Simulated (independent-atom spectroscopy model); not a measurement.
K₂NaBP₂: calculated X-ray and electron spectroscopy data

Density 1.773 g/cm³ (from a cell in the Crystallography Open Database); formula mass 174 g/mol; mass fractions K 45.0 %, Na 13.2 %, B 6.2 %, P 35.6 %.

**Electron-excited X-ray lines.** Line intensities are computed for a thin foil, without absorption or detector efficiency. Only a fixed set of main lines is modelled (Kα, Kβ; from Sc Lℓ, Lη, Lα, Lβ1-4,6,15, Lγ1-3; from Gd Mα and Mβ, which are rough), and Siegbahn partners within 80 eV are merged at their weighted mean. Lines under 0.5 % are left out.

Conditions: 200 keV beam, spectrum up to 20 keV.

```tsv
energy (keV)	assignment	relative intensity
0.183	B Kα1,2	15.1
1.041	Na Kα1,2	35.6
2.010	P Kα1,2	90.3
2.136	P Kβ1,3	4.0
3.313	K Kα1,2	100.0
3.590	K Kβ1,3	11.6
```

**Photoelectron survey.** Simulated survey. Each area is atoms × Dirac-Hartree-Slater cross section × dipole angular factor (unpolarised light) × TPP-2M mean free path, with flat transmission and tabulated elemental binding energies, so there are no chemical shifts. The TPP-2M gap parameter is set to 0, which shortens the paths if the solid is an insulator. The tabulated P 2p energy lies about 5 eV above that of elemental phosphorus, near the values of phosphates. Listed are full shells bound by more than 14 eV, with kinetic energy above 150 eV and area above 1 % of the strongest (a doublet is listed only if both partners pass the cuts on binding and kinetic energy, and then whole if its stronger partner passes 1 %); Auger lines and the 2s levels of N, O and F are left out, and shallow levels are bands in real solids.

Conditions: photon energy 1486.7 eV, 90° between source and analyser.

Peaks as binding energy (eV) (assignment, relative intensity): 16.2 (P 3s, 5.6), 18.3 (K 3p, 16.2), 30.5 (Na 2p, 3.9), 34.8 (K 3s, 14.5), 63.5 (Na 2s, 10.6), 135.3 (P 2p3/2, 32.1), 136.2 (P 2p1/2, 16.4), 188.0 (B 1s, 11.2), 189.3 (P 2s, 55.1), 294.6 (K 2p3/2, 100.0), 297.3 (K 2p1/2, 51.2), 378.6 (K 2s, 94.8), 1070.8 (Na 1s, 83.9).

**Electron mean free paths.** Calculated: TPP-2M for λ, Dirac partial waves of free atoms for elastic scattering, and the effective attenuation length L = λ(1 − 0.738 ω), ω being the single-scattering albedo. The TPP-2M gap parameter is set to 0, which shortens the paths if the solid is an insulator. Both formulas are extrapolated above 2 keV.

TPP-2M valence count per formula unit: 16; free-electron plasmon energy 11.6 eV.

| energy (eV) | inelastic λ (nm) | elastic (nm) | transport (nm) | albedo | attenuation length (nm) |
| --- | --- | --- | --- | --- | --- |
| 100 | 0.563 | 0.502 | 1.20 | 0.319 | 0.431 |
| 700 | 2.09 | 1.62 | 11.8 | 0.150 | 1.86 |
| 1000 | 2.76 | 2.06 | 19.8 | 0.123 | 2.51 |
| 1040 | 2.85 | 2.11 | 21.0 | 0.120 | 2.60 |
| 1400 | 3.62 | 2.60 | 32.7 | 0.100 | 3.35 |
| 2000 | 4.83 | 3.36 | 56.5 | 0.079 | 4.55 |
| 8000 | 15.5 | 10.2 | 555 | 0.027 | 15.2 |
| 8610 | 16.5 | 10.9 | 629 | 0.026 | 16.2 |

**Core-loss edges.** Calculated core-loss signals from Born partial cross sections, each subshell integrated from its own tabulated edge; fine structure, white lines and giant resonances are missing. The tabulated P 2p energy lies about 5 eV above that of elemental phosphorus, near the values of phosphates. Listed are K, p, d and f edges from 35 to 3200 eV; where a pair is split by more than 0.35 of the window only the lower edge is given, and overlap of windows is ignored.

Conditions: 80 keV beam, collection semi-angle 20 mrad, window 50 eV.

```tsv
edge (eV)	assignment	relative intensity	cross section (b)
135	P L2,3	100.0	66300
188	B K	9.2	12200
295	K L2,3	30.9	20500
1071	Na K	0.16	212
2146	P K	0.039	25.8
```
